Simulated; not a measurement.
## Property card for two-dimensional Ta2F2N

Ta2F2N:
```xyz
5
Lattice="2.9201 0.0000 0.0000 -1.4600 2.5289 0.0000 0.0000 0.0000 38.0000" Properties=species:S:1:pos:R:3 pbc="T T F"
F      0.0000     0.0000    16.1460
Ta     1.4600     0.8430    17.6245
N      0.0000     0.0000    19.0000
Ta     0.0000     1.6859    20.3755
F      0.0000     0.0000    21.8540
```
The layer is periodic in x and y and isolated along z.

Method: r²SCAN+D4 in a plane-wave PAW code. Lattice and atoms are relaxed at this level; other levels are named.

Structure:

```yaml
In-plane lattice: a = 2.920 Å
distance_between_the_outermost_nuclei: 5.71 Å
```

Electronic structure:

```yaml
electronic_character: metallic
work_function: 3.65 eV
Gap with spin–orbit coupling: none
```

Charges:

```yaml
bader_charges: F -0.75, Ta +1.62, N -1.74 e
```

Space group P-3m1 (M2XT2 MXene (hcp sites)-type). The layer was typed in or built on a layer type; whether it exists free-standing was not checked. Symmetry was held in the r²SCAN+D4 relaxation; whether a distortion lowers the energy is not shown. The workflow began spin-polarised and lost its moments. Spin–orbit coupling is left out wherever it is not named.

Potentials: the later of the program's two PAW sets.
